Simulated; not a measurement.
Task: Co2N in space group Pnnm (No. 58; Co on 4g, N on 2a) is relaxed with PBE (plane waves, PAW). What lattice parameters of the conventional cell result?

Result: a = 4.287 Å, b = 4.539 Å, c = 2.826 Å.

Task: Give the free coordinates with the occupied sites.

Result: In one choice of origin and axes:

| atom | site | symmetry | x | y | z |
|---|---|---|---|---|---|
| Co | 4g | ..m | 0.2720 | 0.3229 | 0.0000 |
| N | 2a | ..2/m | 0.0000 | 0.0000 | 0.0000 |

Task: Is it a metal or does it have a gap at this level?

Result: No gap at this level.

The workflow started from an entry of the Crystallography Open Database (COD). Its standing as an ambient phase is unchecked. The cell was relaxed with PBE under the symmetry of its start; whether a distortion lowers the energy is not shown. The workflow began spin-polarised and lost its moments.

Potentials: the later of the program's two PAW sets.
